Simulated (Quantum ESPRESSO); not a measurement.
Field gradients of SrBrF from the PAW reconstruction of the field gradient on a scalar-relativistic PBE ground state (a modified build of Quantum ESPRESSO, JTH datasets). The input of pw.x:

```
&CONTROL
  calculation = 'scf'
  prefix = 'x'
  pseudo_dir = './pseudo'
  outdir = './out'
  tprnfor = .true.
/
&SYSTEM
  ibrav = 0
  nat = 6
  ntyp = 3
  ecutwfc = 45
  ecutrho = 180
  occupations = 'fixed'
  nbnd = 28
/
&ELECTRONS
  conv_thr = 1e-11
/
ATOMIC_SPECIES
Sr 87.620 Sr.GGA_PBE-JTH.UPF
Br 79.904 Br.GGA_PBE-JTH.UPF
F 18.998 F.GGA_PBE-JTH.UPF
CELL_PARAMETERS angstrom
    4.266169300000     0.000000000000     0.000000000000
    0.000000000000     4.266169300000     0.000000000000
    0.000000000000     0.000000000000     7.233958200000
ATOMIC_POSITIONS crystal
Sr     0.000000000000     0.500000000000     0.813407893100
Sr     0.500000000000     0.000000000000     0.186592106900
Br     0.500000000000     0.000000000000     0.646234733800
Br     0.000000000000     0.500000000000     0.353765266200
F      0.500000000000     0.500000000000     0.000000000000
F      0.000000000000     0.000000000000     0.000000000000
K_POINTS automatic
5 5 3 0 0 0
```
The cell was made here from a computed Materials Project entry: strained by -2 % along the unique axis and by +1 % across it, atoms relaxed (PBE without dispersion, pw.x of Quantum ESPRESSO, symmetry kept). The parent is SrBrF in P4/nmm; whether this form has been observed was not checked. Stability against distortions was not tested.

Vzz is the sum of three terms, each taken along its main axis: the smooth valence density, the ions (nucleus and frozen core) with the augmentation charges of all other spheres, and the all-electron minus smooth density in the atom's own sphere. The split hangs on the datasets.  Cores are frozen. Against all-electron runs on small test molecules, this scheme's |Vzz| missed by −5 % on Br, −6 to +4 % (−29 % in KF) on F. Sr had no test against all-electron runs.

```tsv
site	smooth valence density	ions and other spheres	own sphere	Vzz (a.u.)
Sr (atoms 1, 2)	0.064	-0.062	(withheld)	(withheld)
Br (atoms 3, 4)	-0.078	0.073	(withheld)	(withheld)
F (atoms 5, 6)	0.155	-0.161	(withheld)	(withheld)
```

**Question.** What belongs in the gaps?

**Answer.** 
- Sr (atoms 1, 2), own sphere: 0.208
- Sr (atoms 1, 2), Vzz (a.u.): 0.210
- Br (atoms 3, 4), own sphere: -0.218
- Br (atoms 3, 4), Vzz (a.u.): -0.224
- F (atoms 5, 6), own sphere: -0.030
- F (atoms 5, 6), Vzz (a.u.): -0.036
